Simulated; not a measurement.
ZrGeTe:
Space group P4/nmm, origin choice 1 (No. 129); a = b = 3.8183 Å, c = 8.4831 Å, α = β = γ = 90.00°

```json
[
 {"atom": "Zr", "site": "2c", "symmetry": "4mm", "x": "0.5000", "y": "0.0000", "z": "0.2481"},
 {"atom": "Ge", "site": "2a", "symmetry": "-4m2", "x": "0.0000", "y": "0.0000", "z": "0.0000"},
 {"atom": "Te", "site": "2c", "symmetry": "4mm", "x": "0.0000", "y": "0.5000", "z": "0.3797"}
]
```

Relaxed at zero pressure with LDA (plane waves, PAW).

Question: The volume is raised by 9 % and shape and atoms relax at that volume. What pressure results, and how do the axes share the change?

Answer: -2.6 GPa; a -2.1 %, b -2.1 %, c 13.6 %; the energy rises by 22 meV/atom.

Question: Give the new structure.

Answer: 
Space group P4/nmm, origin choice 1 (No. 129); a = b = 3.7394 Å, c = 9.6408 Å, α = β = γ = 90.00°

```csv
atom,site,symmetry,x,y,z
Zr,2c,4mm,0.5000,0.0000,0.2225
Ge,2a,-4m2,0.0000,0.0000,0.0000
Te,2c,4mm,0.0000,0.5000,0.3532
```

The phase is kept; no other phase was compared at this pressure.

The first step of the workflow began from a Materials Project structure, measured or hypothetical; the Crystallography Open Database files this formula in space group No. 129, but the cells were not matched. Its standing as an ambient phase is unchecked. The LDA relaxation kept the symmetry of its start; whether a distortion lowers the energy is not shown. No spin polarisation was allowed. Scalar-relativistic: spin–orbit coupling is off unless named, which matters more the heavier the elements.

Potentials: the later of the program's two PAW sets.
